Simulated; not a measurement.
The relaxed structure here is a generated cell of WSe2: the first start was made by placing the elements on the sites of a structure type, and the end was not matched to a known phase here, so it may be hypothetical. Known forms of WSe2 include space group No. 194.

A relaxed structure of WSe₂. These are PBE (plane waves to 420 eV, PAW, scalar-relativistic) values and carry that method's errors.

```
CELL_PARAMETERS angstrom
      5.66192     0.00000     0.00000
      0.00000     6.36578     0.00000
      0.00000     0.00000     3.30315
ATOMIC_POSITIONS crystal
  W  0.00000 0.00000 0.00000
  W  0.50000 0.50000 0.50000
  Se 0.20141 0.35344 0.00000
  Se 0.70141 0.14656 0.50000
  Se 0.29859 0.85344 0.50000
  Se 0.79859 0.64656 0.00000
```

Question: Determine the symmetry and give the standard cell with its independent sites.

Answer: Space group Pnnm (No. 58); a = 5.6619 Å, b = 6.3658 Å, c = 3.3032 Å, α = β = γ = 90.00°

| atom | site | symmetry | x | y | z |
|---|---|---|---|---|---|
| W | 2a | ..2/m | 0.0000 | 0.0000 | 0.0000 |
| Se | 4g | ..m | 0.2014 | 0.3534 | 0.0000 |

This is the AFLOW prototype AB2_oP6_58_a_g (as in Fe2C).

Question: Give the shortest distances between elements (the closest pairs, up to four, under 3.6 Å).

Answer: Se–W 2.52 Å; Se–Se 2.95 Å; W–W 3.30 Å.

```json
{
 "volume_per_atom": "19.84 Å³",
 "band_gap": "zero (metallic)",
 "Density of states at the Fermi level": "about 0.46 states/eV/atom (0.05 eV Fermi–Dirac broadening, 8×8×14 k-mesh)"
}
```

The calculation was run without spin polarisation, so magnetism was not tested.

It was reached from a disturbed copy of a P4₂/mnm (No. 136) cell (rutile type), against which it lies -0.08 eV/atom.
